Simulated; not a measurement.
# Data sheet: GaP (DFT)

GaP:
```
GaP
1.0
    3.56498     0.00000     0.00000
   -1.78249     3.08736     0.00000
    0.00000     0.00000     6.05053
Ga P
2 2
Direct
  0.00000   0.00000   0.00000
  0.00000   0.00000   0.50000
  0.33333   0.66667   0.25000
  0.66667   0.33333   0.75000
```

Space group P6_3/mmc (No. 194), NiAs type; conventional cell a = b = 3.5650 Å, c = 6.0505 Å, α = β = 90.00°, γ = 120.00°.

Method: PBEsol (plane waves, PAW). Geometry: relaxed at this level of theory. Other levels are named where they apply.

**Cell and energy**

- Volume per atom: 16.65 Å³
- Density: 5.02 g/cm³
- Formation energy from the elements (no fitted shifts): -0.026 eV/atom

**Electronic structure**

Electronic character: metallic (no gap)
Density of states at the Fermi level: 0.35 states/eV per atom (mean over ±0.08 eV)
Gap with spin–orbit coupling: none (metallic)

**Mechanics**

Bulk modulus (Birch–Murnaghan fit): 96.2 GPa
Pressure derivative B′: 4.6
Elastic constants (relaxed ions, GPa): C11 = 137, C12 = 75.0, C13 = 67.0, C33 = 180, C44 = 30.6
Mechanical stability: stable (all eigenvalues of C positive)
Hill bulk and shear moduli: 96.5 and 34.1 GPa
Young's modulus: 91.6 GPa
Poisson's ratio: 0.34
Debye temperature from the elastic constants: 341 K

**Phonons**

Highest zone-centre frequency: 262 cm⁻¹
Zone-centre stability: no imaginary mode at Γ

A made-up cell: these elements were put on the sites of a structure type; neither database checked (COD, Materials Project) lists it. It is not the phase usual at ambient conditions (space group No. 216). The PBEsol relaxation kept the symmetry of its start. As this level gives no gap, shear constants depend on the k-mesh and smearing (Fermi–Dirac, 0.1 eV here). As this level gives no gap, phonon frequencies hold no LO–TO term and depend on the k-mesh and smearing (Fermi–Dirac, 0.1 eV here). On the denser mesh and wider smearing of the elastic run this cell carries a stress of 0.4 GPa. The references are the lowest solids computed at this level, not always the standard phases. Scalar-relativistic: spin–orbit coupling is off unless named, which matters more the heavier the elements.

Potentials: the earlier of the program's two PAW sets. The files were generated under PBE; for other functionals the program regenerates the frozen cores, and for LDA and PBEsol the local potential too.
